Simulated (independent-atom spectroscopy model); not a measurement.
Calculated with the Sherman equation for a thick sample under monochromatic light: primary fluorescence only, ideal detector. Only a fixed set of main lines is modelled (Kα, Kβ; from Sc Lℓ, Lη, Lα, Lβ1-4,6,15, Lγ1-3; from Gd Mα and Mβ, which are rough), and Siegbahn partners within 80 eV are merged at their weighted mean. Lines under 1 keV or 0.3 % are left out. Conditions: 40 keV photons, incidence 90°, take-off 30° from the surface.

Q: Which composition gives this spectrum?

```csv
energy (keV),relative intensity
6.491,0.84
7.248,0.74
7.370,0.37
22.984,52.2
23.174,100.0
26.083,35.2
26.644,6.5
```

A. Dy₂Cd
B. DyCd₃
C. DyCd
D. DyCd₂

A: C. Assignments: 6.491 Dy Lα1,2, 7.248 Dy Lβ1, 7.370 Dy Lβ3, 22.984 Cd Kα2, 23.174 Cd Kα1, 26.083 Cd Kβ1,3, 26.644 Cd Kβ2. In a thick sample the intensity ratios also depend on absorption in the matrix, so the composition follows only by matching a full calculation.
